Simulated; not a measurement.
The relaxed structure here is a generated cell of Ni: the first start was made by placing the elements on the sites of a structure type, and the end was not matched to a known phase here, so it may be hypothetical. Known forms of Ni include space group No. 225.

The end point of a relaxation of Ni. These are PBEsol (plane waves to 420 eV, PAW, scalar-relativistic) values and carry that method's errors.

```
CELL_PARAMETERS angstrom
      2.28911     0.00000     0.00000
      0.00000     2.28911     0.00000
      0.00000     0.00000     2.28911
ATOMIC_POSITIONS crystal
  Ni 0.00000 0.00000 0.00000
```

Question: Determine the symmetry and give the standard cell with its independent sites.

Answer: Space group Pm-3m (No. 221); a = 2.2891 Å, b = 2.2891 Å, c = 2.2891 Å, α = 90.00°, β = 90.00°, γ = 90.00°

```csv
atom,site,symmetry,x,y,z
Ni,1a,m-3m,0.0000,0.0000,0.0000
```

This is the simple cubic type.

Question: Give the shortest distances between elements (the closest pairs, up to four, under 3.6 Å).

Answer: Ni–Ni 2.29 Å.

| Item | Result |
|---|---|
| Volume per atom | 12.00 Å³ |
| Density | 8.13 g/cm³ |
| Band gap | zero (metallic) |
| Density of states at the Fermi level | about 1.9 states/eV/atom (0.05 eV Fermi–Dirac broadening, 20×20×20 k-mesh) |
| Magnetic moment | net 0.52 μB/atom, ferromagnetic |

Spin state reached: ferromagnetic (net 0.52 μB/atom), from parallel starting moments; other spin orders were not run from this start.

The run could not lower the symmetry of its start; a shaken copy of this end point relaxes with PBEsol to Fm-3m (No. 225), 0.77 eV/atom lower.
